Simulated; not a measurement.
MoN (space group P-6m2)

```
MoN
1.0
    5.65991     0.00000     0.00000
   -1.41498     2.45082     0.00000
    0.00000     0.00000     2.80811
Mo N
2 2
Direct
  0.00000   0.00000   0.00000
  0.50000   0.00000   0.00000
  0.33333   0.33333   0.50000
  0.83333   0.33333   0.50000
```

The atoms are displaced by Q × the pattern below (from a DFPT mode at M = (0.5, 0.0, 0.0), largest move 1; Q in Å), at fixed cell. (q is in reciprocal vectors of the primitive cell; the cell shown is doubled to hold the pattern.)

```
atom      x      y       z
----  -----  -----  ------
Mo1   0.000  0.000   0.080
Mo2   0.000  0.000  -0.080
N3    0.000  0.000   1.000
N4    0.000  0.000  -1.000
```

All values below come from LDA (plane waves to 420 eV, PAW, scalar-relativistic). k mesh 19×19×16 (Γ-centred), Fermi-Dirac smearing 0.05 eV. E stands for the smeared free energy. With partly filled bands, energies and forces of such displacements shift with the k mesh and the smearing. MoN is run without spin polarisation. MoN was relaxed with its symmetry unable to fall. This structure of MoN comes from the Materials Project and wasn't matched to a measured cell, so whether it has been observed is unchecked; the measured ambient cells at hand have space group No. 186. The zero of ΔE is the undisplaced structure.

```json
[
 {"Q (Å)": "-0.100", "ΔE (eV/cell)": "0.0477"},
 {"Q (Å)": "-0.067", "ΔE (eV/cell)": "0.0191"},
 {"Q (Å)": "-0.033", "ΔE (eV/cell)": "0.0044"},
 {"Q (Å)": "0.000", "ΔE (eV/cell)": "0.0000"},
 {"Q (Å)": "0.033", "ΔE (eV/cell)": "0.0044"},
 {"Q (Å)": "0.067", "ΔE (eV/cell)": "0.0191"},
 {"Q (Å)": "0.100", "ΔE (eV/cell)": "0.0477"}
]
```

### Question
Which DFPT wavenumber at M = (0.5, 0.0, 0.0) belongs to this mode?
A) 272 cm⁻¹
B) 213 cm⁻¹
C) 454 cm⁻¹
D) 147 cm⁻¹

### Answer
A, 272 cm⁻¹. The curvature of the scan gives 267 cm⁻¹

(For displaced atoms, the force is minus the slope of the energy, and its curvature is a force constant, which sets phonon frequencies.)
